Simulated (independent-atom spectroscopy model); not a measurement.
Electron backscattering and penetration of Ba₂V₂CuClO₇

Material: Ba₂V₂CuClO₇, density 4.275 g/cm³ (from a DFT-relaxed cell). Monte Carlo simulation with 6000 electron tracks, free-atom Dirac elastic cross sections and the Joy-Luo stopping power; no straggling, secondaries or channelling.

Input settings:

```yaml
task: "sem"
elements: ["Ba", "V", "Cu", "Cl", "O"]
counts: [2, 2, 1, 1, 7]
density: 4.275   # g/cm^3
beam_energy: [5, 7, 30]   # keV
tilt: 60   # deg
```

Beam tilt 60° from the normal.

```csv
beam (keV),backscatter coefficient,mean exit energy / beam energy,depth holding 99 % of tracks (nm),median deposition depth (nm),radius holding 90 % of exits (nm)
5,0.48,0.75,200,52,130
7,0.49,0.76,340,87,230
30,0.51,0.80,3900,1100,2300
```

Run: 1.1 s of CPU time on 1 thread of Intel(R) Xeon(R) Processor @ 2.60GHz (shared host), peak memory 0.87 GiB.
